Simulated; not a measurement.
**Which arrangement of a defect in monoclinic HfO2 is lowest?**

Calculated with an electronic-structure code (density functional theory, PAW, plane waves); no spin–orbit coupling unless a column names it. Supercell Hf32O64C, charge −1, a = 10.192 Å, b = 10.353 Å, c = 10.541 Å, α = 90.00°, β = 99.61°, γ = 90.00°, the single k point (¼, ¼, ¼) without its symmetry partners. All starts hold the same atoms, so total energies compare directly. Each was relaxed with PBEsol in a fixed cell; other functionals are single points on PBEsol atoms.

Starts (places in fractions of the cell):
- start 1: C started in the widest void at (0.556, 0.282, 0.501)
- start 2: C started midway between two neighbours at (0.413, 0.345, 0.613)
- start 3: C started at a second open point at (0.560, 0.270, 0.513)

Task: Which start is likely to end lowest, and by about how much?

Result: PBEsol: start 1, start 3 (one structure), by 0.18 eV over the next; HSE06: start 1, start 3 (one structure), by 0.23 eV over the next.

```csv
start,PBEsol energy above the lowest (eV),HSE06 energy above the lowest (eV),"moment (μB; PBEsol, HSE06)",nearest atoms at the end (Å)
start 1,0.00,0.00,1.0; 1.0,"O 1.43, Hf 2.18, Hf 2.23, Hf 2.53"
start 2,0.18,0.23,1.0; 1.0,"O 1.34, Hf 2.16, Hf 2.18, Hf 2.27"
start 3,0.00,0.00,1.0; 1.0,"O 1.43, Hf 2.18, Hf 2.23, Hf 2.52"
```

The functionals agree on the lowest. By HSE06 the Boltzmann weight of the second against the lowest is about 0.07 at 1000 K, before site counts and vibrations. In start 1, start 2, start 3 an atom moved over 1.2 Å, so the end is another structure than the start's name says.

Nearest atoms count from the first placed atom, else from the first vacant site. Each end is a point of small forces, not tested as a minimum, and a lower structure may exist that no start reached.

Time and hardware: 6 timed runs behind this (inputs of 97 atoms) took 51 s to 3.8 min of wall time each (median 2.5 min), on one NVIDIA H100 GPU, with 4 threads of AMD EPYC 7R13. Among them: PBEsol relaxation (2 runs), 51 to 90 s each; HSE06 single point (3 runs), 3.5 to 3.8 min each. Launch command: `dft run in.yaml --threads 4 --pin off --max-ram 42750MiB --runs-dir r --events-out ev --progress --plain --backend cuda --devices 0, --max-vram 37GiB`. The times give a sense of scale, and aren't a controlled comparison. The hosts were shared with other jobs. The program was a development build.
